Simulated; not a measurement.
Here is the system:

NbAu2:
```
NbAu2
1.0
    4.69074     0.00000     0.00000
   -2.34537     4.06230     0.00000
    0.00000     0.00000     2.76150
Nb Au
1 2
Direct
  0.00000   0.00000   0.00000
  0.66667   0.33333   0.50000
  0.33333   0.66667   0.50000
```

This is the PBE-relaxed structure.

Task: All from PBE (plane waves, PAW), unless another level is named. Predict the density of states at the Fermi level.

Result: 0.30 states/eV per atom (mean over ±0.08 eV).

Task: And the formation energy from the elements (no fitted shifts)?

Result: -0.16 eV/atom.

Space group P6/mmm. The first step of the workflow began from a Materials Project structure, measured or hypothetical; the Crystallography Open Database files this formula in space group No. 191, but the cells were not matched. Whether it is the stable phase at ambient conditions was not checked. Symmetry was held in the PBE relaxation; whether a distortion lowers the energy is not shown. The run is not spin-polarised. The references are the lowest solids computed at this level, not always the standard phases. Scalar-relativistic: spin–orbit coupling is off unless named, which matters more the heavier the elements.

Potentials: the later of the program's two PAW sets.
